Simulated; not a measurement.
Consider the following.

SiO2:
Space group P3₂21 (No. 154); a = b = 4.9483 Å, c = 5.4413 Å, α = β = 90.00°, γ = 120.00°

| atom | site | symmetry | x | y | z |
|---|---|---|---|---|---|
| Si | 3a | .2. | 0.5297 | 0.5297 | 0.0000 |
| O | 6c | 1 | 0.2671 | 0.4125 | 0.2146 |

This is the PBEsol-relaxed structure.

**Question.** All from PBEsol (plane waves, PAW), unless another level is named. Estimate the HSE06 gap on the PBEsol cell.

**Answer.** 7.67 eV.

**Question.** And the smallest direct gap on the standard path?

**Answer.** 6.01 eV.

**Question.** Give the valence-band maximum.

**Answer.** at K.

**Question.** And the weight of the conduction-edge state by species (Voronoi cells)?

**Answer.** O 76 %, Si 24 %.

Space group P3_221. Symmetry was held in the PBEsol relaxation.

Potentials: the earlier of the program's two PAW sets. The files were generated under PBE; for other functionals the program regenerates the frozen cores, and for LDA and PBEsol the local potential too.
